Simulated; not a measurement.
W₂CF₂:
```xyz
5
Lattice="2.9792 0.0000 0.0000 -1.4896 2.5801 0.0000 0.0000 0.0000 37.0000" Properties=species:S:1:pos:R:3 pbc="T T F"
F      0.0000     0.0000    15.7433
W      1.4896     0.8600    17.2913
C      0.0000     0.0000    18.5000
W      0.0000     1.7201    19.7087
F      0.0000     0.0000    21.2567
```
The layer is periodic in x and y and isolated along z.

Relaxed with PBE.

Q: All from PBE in a plane-wave PAW code, unless another level is named. Give the dynamical stability at Γ.

A: unstable, down to 84i cm⁻¹.

Q: Next, the highest zone-centre frequency?

A: 685 cm^-1.

Space group P-3m1 (M2XT2 MXene (hcp sites)-type). The layer was typed in or built on a layer type; whether it exists free-standing was not checked. The cell was relaxed with PBE under the symmetry of its start. No spin polarisation was allowed. No Hubbard U is applied. As this level gives no gap, phonon frequencies hold no LO–TO term and depend on the k-mesh and smearing (Fermi–Dirac, 0.1 eV here). Scalar-relativistic: spin–orbit coupling is off unless named, which matters more the heavier the elements.

Potentials: the later of the program's two PAW sets.
